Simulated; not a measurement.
KHgF$_{3}$ (cubic perovskite, Pm-3m) at seven volumes, DFT-r²SCAN with PAW potentials, shape and atoms relaxed at each. One row is withheld.

```tsv
V (Å³/atom)	P (GPa)	gap on the k-mesh (eV)
16.786	7.17	0.97
17.339	4.35	1.01
17.893	1.98	1.05
18.446	0.01	1.08
18.999	-1.65	1.10
19.553	?	?
20.106	-4.19	1.13
```

Question: Fit the shown pressures and predict the withheld one.

Answer: Third-order Birch–Murnaghan: P = (3/2)B₀(x^(7/2) − x^(5/2))[1 + (3/4)(B′ − 4)(x − 1)] with x = (V₀/V)^(2/3). Least squares on the six rows gives V₀ = 18.448 Å³/atom, B₀ = 60.17 GPa, B′ = 4.92. At V = 19.553, x = 0.9620 and P = -3.03 GPa. The run itself gave -3.03 GPa.

Question: Do the same for the gap.

Answer: A parabola in y = ln(V/V₀) gives E_g = 1.08 + (0.9)y + (-3)y² eV; at y = 0.0582 that is 1.12 eV. The run gave 1.12 eV.

The first step of the workflow began from a Materials Project structure, measured or hypothetical; the Crystallography Open Database copy checked does not list it. Its standing as an ambient phase is unchecked. Symmetry was held in the r²SCAN relaxation; whether a distortion lowers the energy is not shown. Scalar-relativistic: spin–orbit coupling is off unless named, which matters more the heavier the elements.

Potentials: the later of the program's two PAW sets.
